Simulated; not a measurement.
NbGe2P4:
```
CELL_PARAMETERS angstrom
      3.62018     0.00000     0.00000
     -1.81009     3.13517     0.00000
      0.00000     0.00000    46.00000
ATOMIC_POSITIONS crystal
  P  0.33333 0.66667 0.39495
  Ge 0.66667 0.33333 0.41803
  P  0.66667 0.33333 0.46877
  Nb 0.00000 0.00000 0.50000
  P  0.66667 0.33333 0.53123
  Ge 0.66667 0.33333 0.58197
  P  0.33333 0.66667 0.60505
```
Free-standing layer in the xy plane with vacuum along z and no interaction between images.

Relaxed with PBE.

Question: Decompose the optical modes at Γ and say which are infrared and Raman allowed.

Answer: Point group -6m2: 3A1' + 3A2'' + 3E' + 3E''. Infrared: A2'', E'. Raman: A1', E', E''.

Question: Assign frequencies (DFPT, plane-wave PAW PBE).

Answer: E'' 43, E' 72, A1' 115, A2'' 185, E'' 229, E' 335, A1' 347, A2'' 350, E'' 358, E' 359, A2'' 400, A1' 420 cm⁻¹.

Space group P-6m2 (MA2Z4 (prismatic core, outer Z over the empty site)-type). The layer was typed in or built on a layer type; whether it exists free-standing was not checked. The cell was relaxed with PBE under the symmetry of its start; its stability against distortions is not shown here. The workflow began spin-polarised and lost its moments. The cell computed holds one magnetic atom, so no antiferromagnetic order was within reach. As this level gives no gap, phonon frequencies hold no LO–TO term and depend on the k-mesh and smearing (Fermi–Dirac, 0.1 eV here).

Potentials: the later of the program's two PAW sets.
